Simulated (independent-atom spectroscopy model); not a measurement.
**Angle-resolved photoemission from 0.38 nm GaP on GaAs**

Model calculation of the angle-resolved photoelectron peak ratio of a uniform film on a substrate, with effective attenuation lengths from TPP-2M inelastic mean free paths (nominal band gaps) corrected for elastic scattering by the single-scattering albedo, Dirac-Hartree-Slater cross sections, magic-angle geometry in the dipole approximation. Angles are from the surface normal. Film GaP (3.74 g/cm³) on GaAs (5.32 g/cm³), photon energy 5414.7 eV, peaks P 1s (film) and As 2p3/2 (substrate).

Attenuation lengths: 5.54 nm for the film peak in the film, 6.75 nm for the substrate peak in the film and 6.23 nm in the substrate.

The ratio is R = R∞·[1 − exp(−d/(L_f cos θ))]/exp(−d/(L_s cos θ)), with L_f and L_s the first two lengths and R∞ = 1.043 the ratio of the bulk signals, which holds the third.

| emission angle (°) | film/substrate ratio |
| --- | --- |
| 0 | 0.0732 |
| 10 | 0.0743 |
| 20 | 0.0780 |
| 30 | 0.0848 |
| 40 | 0.0962 |
| 45 | 0.104 |
| 50 | 0.115 |
| 55 | 0.130 |
